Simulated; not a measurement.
According to the unnamed program at the PBEsol level (PAW), TiO2 in the monoclinic phase (C2/m; Pearson symbol mS24) relaxes to a = 12.161 Å, b = 3.730 Å, c = 6.535 Å, β = 107.0°. Against the elements it lies at -3.08 eV/atom, with no fitted shifts.

The Kohn–Sham gap is 2.81 eV (indirect). HSE06 on the same cell gives 4.40 eV. Electrons at the band edge weigh 0.98, 2.7, 8.3 mₑ (principal values). The hole mass is 2.2, 4.1, 10 mₑ (principal values).

The bulk modulus is 187 GPa. The elastic constants imply a Debye temperature near 608 K. Born charges are Ti +5.73 to +6.14, O -3.15 to -2.73 e.

The workflow started from a Materials Project entry (that database holds measured and hypothetical structures alike); the Crystallography Open Database copy checked does not list it. It is not the phase usual at ambient conditions (space group No. 61, 136, 141). The PBEsol relaxation kept the symmetry of its start; its stability against distortions is not shown here. The run is not spin-polarised. The references are the lowest solids computed at this level, not always the standard phases (solids in place of the gases).

Potentials: the earlier of the program's two PAW sets. The files were generated under PBE; for other functionals the program regenerates the frozen cores, and for LDA and PBEsol the local potential too.
